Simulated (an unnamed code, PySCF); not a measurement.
A molecule has these computed properties:

| Quantity | Result |
|---|---|
| atomisation energy De (CCSD(T)/CBS(cc-pV(Q+d)Z,cc-pV(5+d)Z), the unnamed code; geometry B3LYP-D3(BJ)/def2-TZVP (unnamed code). Frozen core, no spin-orbit coupling) | 1602.8 kJ/mol |
| atomisation energy (CCSD(T)/CBS(cc-pV(Q+d)Z,cc-pV(5+d)Z) + [CCSDT(Q) - CCSD(T)]/cc-pV(T+d)Z + [CCSDTQ - CCSDT(Q)]/cc-pV(D+d)Z + core + X2C, the unnamed code; electronic, to ground-state atoms. No spin-orbit coupling) | 381.8 kcal/mol |
| highest occupied level (CAM-B3LYP/def2-TZVPD, PySCF; gas phase, geometry r2SCAN-D4/def2-TZVP) | -11.26 eV |
| dipole moment (CAM-B3LYP/def2-TZVPD, PySCF; gas phase, geometry r2SCAN-D4/def2-TZVP) | 1.34 D |
| dipole moment (PBE0/def2-TZVPD, PySCF; gas phase, geometry r2SCAN-D4/def2-TZVP) | 1.29 D |
| orbital gap (PBE0/def2-TZVPD, PySCF; gas phase, geometry r2SCAN-D4/def2-TZVP) | 9.47 eV |
| mean static polarisability (PBE0/def2-TZVPD, PySCF; gas phase, geometry r2SCAN-D4/def2-TZVP) | 28.6 bohr³ |
| orbital gap (CAM-B3LYP/def2-TZVPD, PySCF; gas phase, geometry r2SCAN-D4/def2-TZVP) | 11.79 eV |
| mean static polarisability (CAM-B3LYP/def2-TZVPD, PySCF; gas phase, geometry r2SCAN-D4/def2-TZVP) | 28.5 bohr³ |

To which candidate do these values belong?
A. H2Cl2Si (SMILES Cl[SiH2]Cl)
B. FMg+ (SMILES [F][Mg+])
C. H2BeFN (SMILES [NH2][Be][F])
D. H3FSi (SMILES F[SiH3])

D, H3FSi (SMILES F[SiH3]). The others differ: FMg+ (SMILES [F][Mg+]) has mean static polarisability 10.9 bohr³ (CAM-B3LYP/def2-TZVPD, PySCF; gas phase, geometry r2SCAN-D4/def2-TZVPD) and mean static polarisability 11.0 bohr³ (PBE0/def2-TZVPD, PySCF; gas phase, geometry r2SCAN-D4/def2-TZVPD); H2BeFN (SMILES [NH2][Be][F]) has orbital gap 9.10 eV (CAM-B3LYP/def2-TZVPD, PySCF; gas phase, geometry TPSSh-D3(BJ)/def2-TZVP) and highest occupied level -9.02 eV (CAM-B3LYP/def2-TZVPD, PySCF; gas phase, geometry TPSSh-D3(BJ)/def2-TZVP); H2Cl2Si (SMILES Cl[SiH2]Cl) has mean static polarisability 54.1 bohr³ (PBE0/def2-TZVPD, PySCF; gas phase, geometry B3LYP-D3(BJ)/def2-TZVP) and mean static polarisability 53.9 bohr³ (CAM-B3LYP/def2-TZVPD, PySCF; gas phase, geometry B3LYP-D3(BJ)/def2-TZVP).

The unnamed code is a quantum-chemistry and plane-wave program.
